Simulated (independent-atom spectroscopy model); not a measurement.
Yb₅Ge₃: electron backscattering and penetration

Material: Yb₅Ge₃, density 9.063 g/cm³ (from a cell in the Crystallography Open Database). Simulated by single-scattering Monte Carlo in a thick homogeneous target (6000 tracks per energy, so values carry statistical noise): Dirac partial-wave elastic cross sections of free atoms and continuous slowing down by the Joy-Luo formula, without straggling or secondary electrons. Tracks are followed down to 3 % of the beam energy or 100 eV, whichever is larger.

Beam tilt 30° from the normal.

```csv
beam (keV),backscatter coefficient,mean exit energy / beam energy,depth holding 99 % of tracks (nm),median deposition depth (nm),radius holding 90 % of exits (nm)
7,0.46,0.75,210,58,110
20,0.48,0.78,1000,300,570
25,0.49,0.78,1500,430,820
```

Run: 1.2 s of CPU time on 1 thread of Intel(R) Xeon(R) Processor @ 2.60GHz (shared host), peak memory 0.87 GiB.
